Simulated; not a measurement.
**AlCu₅ and its competing phases**

These are results of DFT PBE, scalar-relativistic, plane waves, PAW, not measurements. All cells share a 420 eV cutoff and Γ-centred k meshes spaced at most about 0.3 Å⁻¹ (about 0.25 or finer for metals, 2π included). No spin polarisation.

The zero of energy is the elements' standard structures at the same level; no fitted shifts are applied.

Temperature and zero-point effects are left out.

The competitors are the elements and 6 reference phases of this chemical system (from databases or known types: Al2Cu, Al3Cu, Al3Cu2, Al4Cu9, AlCu, AlCu3), relaxed at the same level; other known phases may be missing.

The candidate was reached from: random cell.

```cif
data_structure
_symmetry_space_group_name_H-M 'P 1'
_symmetry_Int_Tables_number 1
_cell_length_a 4.7247
_cell_length_b 4.7247
_cell_length_c 6.9507
_cell_angle_alpha 90.000
_cell_angle_beta 90.000
_cell_angle_gamma 120.000
_cell_volume 134.37
loop_
_atom_site_label
_atom_site_type_symbol
_atom_site_fract_x
_atom_site_fract_y
_atom_site_fract_z
_atom_site_occupancy
Al1 Al 0.00000 0.00000 0.00000 1
Cu1 Cu 0.50000 0.00000 0.50000 1
Cu2 Cu 0.00000 0.50000 0.50000 1
Cu3 Cu 0.50000 0.50000 0.50000 1
Cu4 Cu 0.00000 0.00000 0.66639 1
Cu5 Cu 0.00000 0.00000 0.33361 1
```

The lowest competing mixture at this composition:

```csv
phase,space group,source,share of atoms,ΔE_f (eV/atom)
Cu,-,element,0.3333,-0.0001
AlCu3,Pmmn (No. 59),Materials Project,0.6667,-0.192
```

The lowest database cell of Cu (-0.0001) lies slightly below the reference, hence the non-zero entry.

Task: What are the hull's energy here, the candidate's formation energy and its margin?

Result: The hull lies at -0.128 eV/atom, the weighted sum of the last column. The candidate has 0.624 eV/atom, which is 0.75 eV/atom above it. The candidate matches no cell in the subsets of the Crystallography Open Database and the Materials Project at hand. A phase this far over the hull is unlikely to be made.
